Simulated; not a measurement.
The end point of a relaxation of CdTe. Space group P6₃mc (No. 186), AFLOW prototype AB_hP12_186_a2b_a2b (B6, as in SiC). These are PBE (plane waves to 420 eV, PAW, scalar-relativistic) values and carry that method's errors.

Space group P6₃mc (No. 186); a = 4.678 Å, b = 4.678 Å, c = 22.948 Å, α = 90.00°, β = 90.00°, γ = 120.00°

| atom | site | symmetry | x | y | z |
|---|---|---|---|---|---|
| Cd | 2a | 3m. | 0.0000 | 0.0000 | 0.4998 |
| Cd | 2b | 3m. | 0.3333 | 0.6667 | 0.3330 |
| Cd | 2b | 3m. | 0.6667 | 0.3333 | 0.1665 |
| Te | 2a | 3m. | 0.0000 | 0.0000 | 0.3746 |
| Te | 2b | 3m. | 0.3333 | 0.6667 | 0.2082 |
| Te | 2b | 3m. | 0.6667 | 0.3333 | 0.0416 |

| Quantity | Result |
|---|---|
| Volume per atom | 36.24 Å³ |
| Shortest distances | Cd–Te 2.86 Å |
| k-mesh | 7×7×2 |

No spin polarisation in the result.

The run could not lose the symmetry of its start.

The first start was generated by placing the elements on the sites of a structure type. Materials Project lists a structure of CdTe in the same space group, P6₃mc (No. 186); the sites were not compared with it, nor with measured phases. Known forms of CdTe include space group No. 216.
